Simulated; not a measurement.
The relaxed structure here is a generated cell of Al2Cu: the first start was made by placing the elements on the sites of a structure type, and the end was not matched to a known phase here, so it may be hypothetical. Known forms of Al2Cu include space group No. 140.

A relaxed structure of Al₂Cu. Space group Fd-3m (No. 227), AFLOW prototype A2B_cF24_227_c_a (C9, as in SiO2). Method: PBE (plane waves to 420 eV, PAW, scalar-relativistic).

```cif
data_Al4Cu2
_chemical_formula_sum 'Al4 Cu2'
_space_group_name_H-M_alt 'P 1'
_space_group_IT_number 1
_cell_length_a 7.43694
_cell_length_b 7.43694
_cell_length_c 7.43694
_cell_angle_alpha 60.000
_cell_angle_beta 60.000
_cell_angle_gamma 60.000
loop_
_space_group_symop_operation_xyz
  'x, y, z'
loop_
_atom_site_label
_atom_site_type_symbol
_atom_site_fract_x
_atom_site_fract_y
_atom_site_fract_z
_atom_site_occupancy
Al1 Al 0.12500 0.12500 0.12500 1
Al2 Al 0.62500 0.12500 0.12500 1
Al3 Al 0.12500 0.62500 0.12500 1
Al4 Al 0.12500 0.12500 0.62500 1
Cu1 Cu 0.25000 0.25000 0.25000 1
Cu2 Cu 0.00000 0.00000 0.00000 1
```

| Property | Value |
|---|---|
| Volume per atom | 48.47 Å³ |
| Density | 1.34 g/cm³ |
| Band gap | zero (metallic) |
| Density of states at the Fermi level | about 0.73 states/eV/atom (0.05 eV Fermi–Dirac broadening, 8×8×8 k-mesh) |
| Shortest distances | Al–Cu 2.28 Å |
| k-mesh | 8×8×8 |

Band energies at high-symmetry points (eV from the Fermi level; labels of this space group; no spin-orbit coupling), from −5 eV up to 1.7 eV:

```json
[
 {"point": "Γ", "energies": "-4.57 -4.57 -4.57 -4.07 -3.87 -3.87 -3.87 -3.79 -3.79 -3.66 -3.66 -2.56 -2.56 -2.56 -0.80 -0.80 -0.80 1.43 1.43"},
 {"point": "X", "energies": "-4.58 -4.58 -3.89 -3.89 -3.85 -3.85 -3.73 -3.73 -3.72 -3.72 -2.91 -2.91 -1.27 -1.27 0.48 0.48"},
 {"point": "U", "energies": "-4.58 -4.58 -3.89 -3.88 -3.86 -3.86 -3.73 -3.73 -3.72 -3.71 -2.96 -2.86 -1.46 -0.91 0.19 0.32 1.32"},
 {"point": "K", "energies": "-4.58 -4.58 -3.89 -3.88 -3.86 -3.86 -3.73 -3.73 -3.72 -3.71 -2.96 -2.86 -1.46 -0.91 0.19 0.32 1.32"},
 {"point": "L", "energies": "-4.58 -4.58 -3.91 -3.86 -3.86 -3.86 -3.75 -3.75 -3.69 -3.69 -2.73 -2.73 -2.22 -0.34 -0.34 0.10"},
 {"point": "W", "energies": "-4.58 -4.58 -3.88 -3.88 -3.86 -3.86 -3.73 -3.73 -3.72 -3.72 -2.93 -2.93 -1.16 -1.16 0.24 0.24 1.55 1.55"}
]
```

No spin polarisation in the result.

The run could not lose the symmetry of its start: the end is stationary, and may be a saddle point rather than a minimum.

All atoms sit on sites fixed by symmetry, so only the cell could relax.
